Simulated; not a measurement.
The relaxed structure here is a generated cell of Mg2Si: the first start was made by placing the elements on the sites of a structure type, and the end was not matched to a known phase here, so it may be hypothetical. Known forms of Mg2Si include space group No. 225.

The end point of a relaxation of Mg$_{2}$Si. Calculation: PBE (plane waves to 420 eV, PAW, scalar-relativistic).

```xyz
12
Lattice="5.5072 -3.3627 0.0000 5.5072 3.3627 0.0000 0.0000 0.0000 6.7475" Properties=species:S:1:pos:R:3 pbc="T T T"
Si     9.7653     0.0000     0.0000
Si     4.2580     0.0000     3.3737
Si     1.2492     0.0000     0.0000
Si     6.7564     0.0000     3.3737
Mg     5.5072     2.3425     2.3430
Mg     5.5072    -2.3425     4.4044
Mg     5.5072     1.0203     5.7168
Mg     5.5072    -1.0203     1.0307
Mg     2.7536     1.5087     1.6869
Mg     2.7536    -1.5087     5.0606
Mg     8.2608    -1.5087     5.0606
Mg     8.2608     1.5087     1.6869
```

Determine the symmetry and give the standard cell with its independent sites.

Space group Cmce (No. 64); a = 11.0144 Å, b = 6.7255 Å, c = 6.7475 Å, α = β = γ = 90.00°

| atom | site | symmetry | x | y | z |
|---|---|---|---|---|---|
| Si | 8d | 2.. | 0.1134 | 0.0000 | 0.0000 |
| Mg | 8f | m.. | 0.0000 | 0.3483 | 0.1528 |
| Mg | 8e | .2. | 0.2500 | 0.2243 | 0.2500 |

Give the shortest distances between elements (the closest pairs, up to four, under 3.6 Å).

Si–Si 2.50 Å; Mg–Si 2.72 Å; Mg–Mg 2.90 Å.

* **Volume per atom**: 20.83 Å³
* **Band gap**: zero (metallic)
* **Density of states at the Fermi level**: about 0.26 states/eV/atom (0.05 eV Fermi–Dirac broadening, 7×7×6 k-mesh)

No spin polarisation in the result.

The run could not lose the symmetry of its start: the end is stationary, and may be a saddle point rather than a minimum.
